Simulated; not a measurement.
Given:

YOF:
```
CELL_PARAMETERS angstrom
      1.88711     1.08952     6.27304
     -1.88711     1.08952     6.27304
      0.00000    -2.17904     6.27304
ATOMIC_POSITIONS crystal
  Y  0.74126 0.74126 0.74126
  Y  0.25874 0.25874 0.25874
  O  0.62153 0.62153 0.62153
  O  0.37847 0.37847 0.37847
  F  0.13015 0.13015 0.13015
  F  0.86985 0.86985 0.86985
```

This is the PBEsol-relaxed structure. Tensor components refer to the Cartesian frame of this cell.

Question: All from PBEsol (plane waves, PAW), unless another level is named. Estimate the Poisson's ratio.

Answer: 0.30.

Question: Give the elastic constants (relaxed ions, GPa).

Answer: C11 = 239, C12 = 105, C13 = 101, C14 = 25.3, C33 = 206, C44 = 81.1.

Space group R-3m. The workflow started from a Materials Project entry (that database holds measured and hypothetical structures alike); the Crystallography Open Database files this formula in space group No. 166, but the cells were not matched. Its standing as an ambient phase is unchecked. The PBEsol relaxation kept the symmetry of its start; whether a distortion lowers the energy is not shown. No spin polarisation was allowed.

Potentials: the earlier of the program's two PAW sets. The files were generated under PBE; for other functionals the program regenerates the frozen cores, and for LDA and PBEsol the local potential too.
